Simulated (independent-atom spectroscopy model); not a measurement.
## Angle-resolved photoemission from 5.6 nm Bi₂Se₃ on SiC

Simulated: angle-resolved photoelectron peak ratio of a uniform film on a substrate, with effective attenuation lengths from TPP-2M inelastic mean free paths (nominal band gaps) corrected for elastic scattering by the single-scattering albedo, Dirac-Hartree-Slater cross sections, magic-angle geometry in the dipole approximation. Angles are from the surface normal. Film Bi₂Se₃ (6.17 g/cm³) on SiC (3.21 g/cm³), photon energy 1486.7 eV, peaks Bi 4f7/2 (film) and C 1s (substrate).

Attenuation lengths: 2.34 nm for the film peak in the film, 2.16 nm for the substrate peak in the film and 2.32 nm in the substrate.

The ratio is R = R∞·[1 − exp(−d/(L_f cos θ))]/exp(−d/(L_s cos θ)), with L_f and L_s the first two lengths and R∞ = 3.298 the ratio of the bulk signals, which holds the third.

```
emission angle (°)  film/substrate ratio
                 0                  40.1
                10                  41.9
                20                  48.0
                30                  61.7
                40                  93.1
                45                   125
                50                   182
                55                   299
```
